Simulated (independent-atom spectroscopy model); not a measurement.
Ion backscattering of KBaPS₄

Material: KBaPS₄, density 2.765 g/cm³ (from a DFT-relaxed cell). Calculated for a thin film: kinematic factor at the mean atomic weight, Rutherford cross section in the laboratory frame with L'Ecuyer screening, area = atoms × cross section. Energy loss, isotope splitting and nuclear resonances are left out, resolution is ideal, and atoms about as light as the ion give no peak.

Conditions: 0.1 MeV ¹H ions, scattering angle 120°.

```tsv
energy (keV)	assignment	relative intensity	kinematic factor	cross section (b/sr)
90.7	P	7.9	0.9070	50.8
91.0	S	35.7	0.9100	57.7
92.6	K	12.5	0.9256	81.0
97.8	Ba	100.0	0.9782	646
```
